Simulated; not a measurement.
A distorted cell of ZrSi$_{2}$ (C49 type, space group Cmcm):

```xyz
6
Lattice="1.8942 -7.6301 0.0000 1.8942 7.6301 0.0000 0.0000 0.0000 3.7659" Properties=species:S:1:pos:R:3 pbc="T T T"
Si     1.8942    -6.8592     2.8245
Si     1.8942     6.8592     0.9415
Si     1.8942     3.8184     2.8245
Si     1.8942    -3.8184     0.9415
Zr     1.8942    -1.6303     2.8245
Zr     1.8942     1.6303     0.9415
```

All values below come from r2SCAN (plane waves to 500 eV, PAW, scalar-relativistic). k mesh 13×13×13 (Γ-centred), Fermi-Dirac smearing 0.05 eV. Energies are smeared free energies. Stress and pressure are positive under compression. Relaxed ZrSi2 has the space group of a phase filed in the COD or a table of measured cells, and wasn't matched to it further. ZrSi2 is run without spin polarisation. ZrSi2 was relaxed with its symmetry unable to fall.

### Question
Give the stress tensor in GPa and the pressure.

### Answer
```
   -9.2      0.0      0.0
    0.0     -7.6      0.0
    0.0      0.0    -10.1
```
The pressure, a third of the trace, is -9.0 GPa.

### Question
It is the relaxed cell scaled evenly to V/V₀ = 1.083, atoms relaxed where free. What is its energy relative to the relaxed cell?

### Answer
42 meV/atom.

(Under strain, the slope of the energy per volume gives the stress and its curvature an elastic modulus.)
